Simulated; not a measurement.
Problem. CuF₂ in space group P2_1/c (No. 14; Cu on 2a, F on 4e) is relaxed with PBE (plane waves, PAW). What lattice parameters of the conventional cell result?

Solution. a = 3.385 Å, b = 4.694 Å, c = 5.382 Å, β = 120.0°.

Problem. Give the free coordinates with the occupied sites.

Solution. In one choice of origin and axes:

| atom | site | symmetry | x | y | z |
|---|---|---|---|---|---|
| Cu | 2a | -1 | 0.0000 | 0.0000 | 0.0000 |
| F | 4e | 1 | 0.2285 | 0.2908 | 0.2904 |

Problem. Is it a metal or does it have a gap at this level?

Solution. No gap at this level.

The workflow started from an entry of the Crystallography Open Database (COD). Its standing as an ambient phase is unchecked. Symmetry was held in the PBE relaxation; its stability against distortions is not shown here. No spin polarisation was allowed. No Hubbard U is applied. Without spin polarisation and U, an open-shell compound can come out a false metal.

Potentials: the later of the program's two PAW sets.
